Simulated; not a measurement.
Energies of structures of TiO2 at several levels, each column relative to the first row (I4₁/amd, tI12, anatase type), in eV/atom. Geometries are relaxed with PBEsol (plane waves to 420 eV, PAW, scalar-relativistic) unless a column says relaxed; all runs are the program, PAW (cutoffs: HSE06 on this geometry 420 eV). Columns compare only within themselves.

| structure | PBEsol | HSE06 on this geometry |
|---|---|---|
| I4₁/amd, tI12, anatase type | 0.000 | 0.00 |
| P4₂/mnm, tP6, rutile type | +0.021 | ___ |
| I4₁/amd (nearly Fd-3m), tI12 | +0.115 | ___ |
| P6₃/mmc, hP6, AFLOW prototype AB2_hP6_194_c_f (C7, as in MoS2) | +0.603 | ___ |

Task: Fill in the missing entries.

Result: 
- P4₂/mnm, tP6, rutile type, HSE06 on this geometry: +0.03
- I4₁/amd (nearly Fd-3m), tI12, HSE06 on this geometry: +0.06
- P6₃/mmc, hP6, AFLOW prototype AB2_hP6_194_c_f (C7, as in MoS2), HSE06 on this geometry: +0.69

At HSE06 on this geometry the lowest of those computed is still I4₁/amd, tI12, anatase type. HSE06 energies come from a coarser k-mesh.

Probably no minimum, since a slightly shaken restart fell lower: P6₃/mmc, hP6, AFLOW prototype AB2_hP6_194_c_f (C7, as in MoS2) (by 0.43 eV/atom, to Pm). 1 run with a doubtful electronic state, a coarser numerical grid, an end not at rest or a source that can't be used is left out. 1 generated cell of layers, chains or molecules, poorly bound without dispersion, is left out. Each run could gain symmetry but not lose that of its start, so entries can be saddle points. From databases, or of a type measured for this composition: I4₁/amd, tI12, anatase type; P4₂/mnm, tP6, rutile type; the others are generated cells (placed on structure types, drawn at random, substituted or restacked) that were not matched to a known phase here. I4₁/amd (nearly Fd-3m), tI12 is a hypothetical open framework of the cristobalite type, with Ti in tetrahedra of O. Static energies at zero pressure. Each cell has its own k-point mesh; energy differences are given only to the digits this allows. No spin polarisation in the result. Without a van der Waals term the distances between weakly bound units are poorly fixed.
